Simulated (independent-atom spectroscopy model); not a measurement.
Model calculation of the specular X-ray reflectivity by Parratt recursion with Névot-Croce roughness and Henke factors; no beam divergence or background; θ is the grazing angle of incidence, not 2θ. Photon energy 8047.8 eV (λ = 1.5406 Å).

Question: A film of In₂O₃ lies on MgO (density 3.58 g/cm³, roughness 0.67 nm). What thickness, density and surface roughness give this curve?

```
θ (°)  log₁₀ R
  0.1    -0.02
 0.15    -0.03
  0.2    -0.05
 0.25    -0.08
  0.3    -0.14
 0.35    -0.37
  0.4    -1.17
 0.45    -1.35
  0.5    -1.42
 0.55    -1.94
  0.6    -2.27
 0.65    -2.07
  0.7    -2.19
 0.75    -2.63
  0.8    -2.88
 0.85    -2.68
  0.9    -2.70
 0.95    -3.01
    1    -3.35
 1.05    -3.21
  1.1    -3.14
 1.15    -3.31
  1.2    -3.65
 1.25    -3.69
  1.3    -3.56
 1.35    -3.60
  1.4    -3.85
 1.45    -4.06
  1.5    -3.98
 1.55    -3.93
  1.6    -4.05
 1.65    -4.28
  1.7    -4.35
 1.75    -4.27
  1.8    -4.30
 1.85    -4.47
  1.9    -4.62
 1.95    -4.62
    2    -4.59
 2.05    -4.67
  2.1    -4.83
 2.15    -4.91
  2.2    -4.90
 2.25    -4.92
  2.3    -5.02
 2.35    -5.14
  2.4    -5.19
 2.45    -5.19
  2.5    -5.25
 2.55    -5.35
  2.6    -5.43
 2.65    -5.46
  2.7    -5.50
 2.75    -5.57
  2.8    -5.66
 2.85    -5.72
  2.9    -5.75
 2.95    -5.80
    3    -5.88
 3.05    -5.95
```

Answer: The curve was made with thickness 18.9 nm, density 6.28 g/cm³ and roughness 0.34 nm. In a fit the fringe spacing fixes the thickness, the fringe contrast, and the critical angle where the film's is the higher one, the density, and the decay at high angle the roughness. Three successive clear minima on this grid, from 1.45° to 1.9°, give λ/(2Δsin θ) ≈ 20 nm without a refraction correction.
